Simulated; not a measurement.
A distorted cell of CdI2 (CdI2 type):

```yaml
crystal:
  lattice:
    - [4.24228, 0.00000, 0.00000]
    - [-2.12114, 3.67393, 0.00000]
    - [0.00000, 0.00000, 6.82527]
  atoms:
    - { symbol: Cd, position: [0.00000, 0.00000, 0.00000] }
    - { symbol: I, position: [0.32130, 0.48702, 0.25350] }
    - { symbol: I, position: [0.66667, 0.33333, 0.74650] }
```

Method: PBE-D3(BJ) (plane waves to 420 eV, PAW, scalar-relativistic). k mesh 7×7×4 (Γ-centred), Fermi-Dirac smearing 0.05 eV. Energies are smeared free energies. Stress and pressure are positive under compression. CdI2 was relaxed with its symmetry unable to fall. Spin-orbit coupling is left out, though I is heavy. The PAW data are the program's earlier set.

**Question.** Predict the force on every atom, in eV/Å.

**Answer.** 
| atom | Fx | Fy | Fz |
|---|---|---|---|
| Cd1 | -0.386 | -1.793 | -1.619 |
| I2 | 0.131 | 1.744 | 1.641 |
| I3 | 0.254 | 0.048 | -0.023 |

**Question.** What is the stress tensor (GPa)?

**Answer.** 
```
    1.2      0.7      0.3
    0.7      3.1      4.0
    0.3      4.0      5.3
```
The pressure, a third of the trace, is 3.2 GPa.

**Question.** In it atom 2 sits (0.330, -0.660, 0.000) Å away from its relaxed site. What is its energy relative to the relaxed cell?

**Answer.** 458 meV/cell.

(For displaced atoms, the force is minus the slope of the energy, and its curvature is a force constant, which sets phonon frequencies.)
